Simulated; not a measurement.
SnSe in a hypothetical structure that started as the MnP type and relaxed far from it, a growing from 6.12 to 8.62 Å and c shrinking from 6.89 to 6.17 Å (space group Pnma, No. 62; Sn on 4c, Se on 4c), not its layered GeS-type ground state of the same space group, at seven volumes, the unnamed program at the HSE06 level (PAW), shape and atoms relaxed at each. One row is withheld.

```csv
V (Å³/atom),P (GPa)
24.907,3.49
25.728,2.00
26.549,0.87
27.370,0.00
28.191,?
29.012,-1.02
29.834,-1.26
```

Question: Fit the shown pressures and predict the withheld one.

Answer: Third-order Birch–Murnaghan: P = (3/2)B₀(x^(7/2) − x^(5/2))[1 + (3/4)(B′ − 4)(x − 1)] with x = (V₀/V)^(2/3). Least squares on the six rows gives V₀ = 27.389 Å³/atom, B₀ = 23.55 GPa, B′ = 9.99. At V = 28.191, x = 0.9809 and P = -0.59 GPa. The run itself gave -0.62 GPa.

Symmetry was held in the HSE06 relaxation. The volume grew by 40 % from the generated prototype cell, over a PBEsol relaxation and the HSE06 one after it. Spin–orbit coupling is left out wherever it is not named.

Potentials: the later of the program's two PAW sets.
